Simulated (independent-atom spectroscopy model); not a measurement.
Model calculation of the specular X-ray reflectivity by Parratt recursion with Névot-Croce roughness and Henke factors; no beam divergence or background; θ is the grazing angle of incidence, not 2θ. Photon energy 10000 eV (λ = 1.2398 Å).

Question: A film of LiNbO₃ lies on InP (density 4.81 g/cm³, roughness 0.39 nm). What thickness, density and surface roughness give this curve?

(θ (°), log₁₀ R): (0.080, -0.01), (0.110, -0.01), (0.140, -0.02), (0.170, -0.02), (0.200, -0.04), (0.230, -0.12), (0.260, -0.74), (0.290, -1.33), (0.320, -1.44), (0.350, -1.69), (0.380, -2.00), (0.410, -2.03), (0.440, -2.20), (0.470, -2.47), (0.500, -2.49), (0.530, -2.57), (0.560, -2.81), (0.590, -2.91), (0.620, -2.90), (0.650, -3.06), (0.680, -3.26), (0.710, -3.25), (0.740, -3.29), (0.770, -3.48), (0.800, -3.60), (0.830, -3.56), (0.860, -3.65), (0.890, -3.85), (0.920, -3.89), (0.950, -3.86), (0.980, -3.99), (1.010, -4.18), (1.040, -4.16), (1.070, -4.15), (1.100, -4.32), (1.130, -4.47), (1.160, -4.41), (1.190, -4.44), (1.220, -4.64), (1.250, -4.73)

Answer: The curve was made with thickness 30.9 nm, density 4.31 g/cm³ and roughness 0.51 nm. In a fit the fringe spacing fixes the thickness, the fringe contrast the density (the film is lighter than the substrate, whose critical angle can dominate), and the decay at high angle the roughness. Three successive clear minima on this grid, from 0.92° to 1.13°, give λ/(2Δsin θ) ≈ 34 nm without a refraction correction.
